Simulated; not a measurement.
Electric field gradients in PtCCl2O

The cell is a COD entry (perhaps calculated rather than measured) whose atoms were relaxed with PBE, the cell held.

Space group P4_2/m (No. 84); a = 11.1830, c = 3.5250 Å.

| site | Wyckoff | site symmetry | x | y | z |
| --- | --- | --- | --- | --- | --- |
| Pt | 4j | m.. | 0.3861 | 0.1099 | 0.0000 |
| C | 4j | m.. | 0.2233 | 0.1175 | 0.0000 |
| Cl9 | 4j | m.. | 0.5985 | 0.1023 | 0.0000 |
| Cl13 | 4j | m.. | 0.3931 | 0.3138 | 0.0000 |
| O | 4j | m.. | 0.1207 | 0.1242 | 0.0000 |

One atom of each set is listed.

All values are calculated (DFT, PBE, plane waves and PAW, scalar-relativistic, 420 eV cutoff, Γ-centred 3×3×9 k-points, Fermi–Dirac smearing 0.05 eV), not measured.

C_Q = eQV_zz/h, which is 24.18 MHz for Q = 1 b and V_zz = 10²¹ V/m²; η = (V_xx − V_yy)/V_zz.

35Cl: I = 3/2, Q = -81.12 mb; ¹⁷O: I = 5/2, Q = -25.58 mb. Quadrupole moments are those of Pyykkö's year-2017 table.

(1) Which values are expected at the nuclei?

## Answers

(1) 

```tsv
site	atoms	first shell	V_zz (10²¹ V/m²)	η	C_Q (MHz)
Pt	4	1 C at 1.82 Å, 3 Cl at 2.28–2.38 Å; also 1 O at 2.97 Å	9.39	0.81	–
C	4	1 O at 1.15 Å, 1 Pt at 1.82 Å, angle 179°	-5.55	0.08	–
Cl9	4	2 Pt at 2.38 Å, angle 96°; also 1 C at 3.16 Å	-20.0	0.51	39.2
Cl13	4	1 Pt at 2.28 Å; also 1 C at 2.90 Å	34.7	0.03	-68.0
O	4	1 C at 1.15 Å; also 1 Pt at 2.97 Å	-0.76	0.90	0.472
```

At C V_zz points along the shorter of its two bonds, to O (within 1°). At Cl9 V_zz stands upright on the plane of its two bonds (within 1°). At Cl13 V_zz points along its bond to Pt (within 5°).

Pt, C have no stable isotope with a ground-state quadrupole moment in the table, so no C_Q is given.

Spin–orbit coupling is left out, which by the program's warning shifts gradients at and beside heavy atoms such as Pt by some per cent, and by up to a factor of two. The database positions were far from equilibrium, so the relaxed structure may not be the compound's real one.

The relaxation (6 steps) took 2 min of wall time (4 min of CPU time) and 1.2 GiB at its peak, on 2 threads of Arm Neoverse V2 (aarch64; 8 cores open to the job, memory cap 5.0 GiB, no GPU), a shared host with a load of 0.8 a core.
